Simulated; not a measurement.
Input:

TiFe (CsCl type, Pm-3m), a = 2.9544 Å, b = 2.9544 Å, c = 2.9544 Å, α = 90.00°, β = 90.00°, γ = 90.00°.

This is the PBE-relaxed structure.

All from PBE in a plane-wave PAW code, unless another level is named. Estimate the formation energy from the elements (no fitted shifts).

-0.42 eV/atom.

Give the density of states at the Fermi level.

0.21 states/eV per atom (mean over ±0.08 eV).

The first step of the workflow began from a Materials Project structure, measured or hypothetical; the Crystallography Open Database files this formula in space group No. 221, but the cells were not matched. Whether it is the stable phase at ambient conditions was not checked. The PBE relaxation kept the symmetry of its start; whether a distortion lowers the energy is not shown. No spin polarisation was allowed. The references are the lowest solids computed at this level, not always the standard phases.

Potentials: the later of the program's two PAW sets.
